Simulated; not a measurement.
RbGdSe2:
```yaml
crystal:
  lattice:
    - [2.14696, 1.23955, 7.98701]
    - [-2.14696, 1.23955, 7.98701]
    - [0.00000, -2.47910, 7.98701]
  atoms:
    - { symbol: Se, position: [0.23211, 0.23211, 0.23211] }
    - { symbol: Se, position: [0.76789, 0.76789, 0.76789] }
    - { symbol: Gd, position: [0.50000, 0.50000, 0.50000], spin: 7.0 }
    - { symbol: Rb, position: [0.00000, 0.00000, 0.00000] }
```

Relaxed with PBE.

Task: Which orbitals make up the states near the band edges in PBE in a plane-wave PAW code?

Result: Top 1 eV of the valence band: Se 4p 89 %. Bottom 1 eV of the conduction band: Gd 4f 94 %. Projections are on Löwdin-orthogonalised atomic valence shells; empty p or d shells of many metals are not among them.

Task: Tabulate the density of states.

Result: States/eV per cell of 4 atoms, in 0.25 eV bins, energy from the valence-band maximum.

| E (eV) | total | Gd 4f | Se 4p | Gd 5d |
|---|---|---|---|---|
| -7.86 | 0.00 | 0.00 | 0.00 | 0.00 |
| -7.61 | 0.00 | 0.00 | 0.00 | 0.00 |
| -7.36 | 0.00 | 0.00 | 0.00 | 0.00 |
| -7.11 | 0.00 | 0.00 | 0.00 | 0.00 |
| -6.86 | 0.00 | 0.00 | 0.00 | 0.00 |
| -6.61 | 0.00 | 0.00 | 0.00 | 0.00 |
| -6.36 | 0.00 | 0.00 | 0.00 | 0.00 |
| -6.11 | 0.00 | 0.00 | 0.00 | 0.00 |
| -5.86 | 0.00 | 0.00 | 0.00 | 0.00 |
| -5.61 | 0.00 | 0.00 | 0.00 | 0.00 |
| -5.36 | 0.00 | 0.00 | 0.00 | 0.00 |
| -5.11 | 0.00 | 0.00 | 0.00 | 0.00 |
| -4.86 | 0.00 | 0.00 | 0.00 | 0.00 |
| -4.61 | 0.00 | 0.00 | 0.00 | 0.00 |
| -4.36 | 0.00 | 0.00 | 0.00 | 0.00 |
| -4.11 | 0.00 | 0.00 | 0.00 | 0.00 |
| -3.86 | 27.99 | 27.75 | 0.19 | 0.01 |
| -3.61 | 0.00 | 0.00 | 0.00 | 0.00 |
| -3.36 | 0.00 | 0.00 | 0.00 | 0.00 |
| -3.11 | 0.18 | 0.00 | 0.11 | 0.03 |
| -2.86 | 1.77 | 0.01 | 1.18 | 0.27 |
| -2.61 | 4.32 | 0.04 | 3.02 | 0.53 |
| -2.36 | 2.10 | 0.01 | 1.52 | 0.24 |
| -2.11 | 5.56 | 0.02 | 4.34 | 0.76 |
| -1.86 | 2.75 | 0.01 | 2.15 | 0.45 |
| -1.61 | 8.20 | 0.06 | 6.15 | 1.73 |
| -1.36 | 7.29 | 0.07 | 5.80 | 1.16 |
| -1.11 | 3.86 | 0.09 | 3.29 | 0.29 |
| -0.86 | 6.01 | 0.19 | 5.30 | 0.27 |
| -0.61 | 4.17 | 0.21 | 3.68 | 0.14 |
| -0.36 | 1.54 | 0.05 | 1.39 | 0.05 |
| -0.11 | 0.24 | 0.00 | 0.23 | 0.01 |
| 0.14 | 0.00 | 0.00 | 0.00 | 0.00 |
| 0.39 | 0.00 | 0.00 | 0.00 | 0.00 |
| 0.64 | 0.00 | 0.00 | 0.00 | 0.00 |
| 0.89 | 0.00 | 0.00 | 0.00 | 0.00 |
| 1.14 | 0.00 | 0.00 | 0.00 | 0.00 |
| 1.39 | 25.40 | 24.76 | 0.24 | 0.19 |
| 1.64 | 2.60 | 2.34 | 0.19 | 0.03 |
| 1.89 | 0.18 | 0.00 | 0.02 | 0.14 |
| 2.14 | 0.69 | 0.00 | 0.06 | 0.52 |
| 2.39 | 1.22 | 0.01 | 0.11 | 0.91 |
| 2.64 | 2.12 | 0.01 | 0.18 | 1.61 |
| 2.89 | 1.97 | 0.02 | 0.15 | 1.49 |
| 3.14 | 2.31 | 0.03 | 0.19 | 1.52 |
| 3.39 | 2.16 | 0.02 | 0.20 | 1.47 |
| 3.64 | 3.00 | 0.01 | 0.26 | 2.01 |
| 3.89 | 3.23 | 0.01 | 0.28 | 2.13 |
| 4.14 | 4.44 | 0.02 | 0.29 | 3.14 |
| 4.39 | 2.95 | 0.02 | 0.23 | 1.35 |
| 4.64 | 3.65 | 0.02 | 0.27 | 1.69 |
| 4.89 | 5.48 | 0.02 | 0.46 | 2.53 |
| 5.14 | 4.35 | 0.01 | 0.43 | 1.80 |

Space group R-3m. The workflow started from an entry of the Crystallography Open Database (COD, 153 K). Its standing as an ambient phase is unchecked. The cell was relaxed with PBE under the symmetry of its start; whether a distortion lowers the energy is not shown. Magnetic state: ferromagnetic, which is not the lowest of the 4 collinear orders compared on coarse meshes: two antiferromagnetic orders came out slightly lower in energy, with wider gaps (1.49 eV against 1.29 eV on those meshes). Caveat: open 4f shells can settle in a state that is not the lowest. No Hubbard U is applied. Scalar-relativistic: spin–orbit coupling is off unless named, which matters more the heavier the elements.

Potentials: the later of the program's two PAW sets.
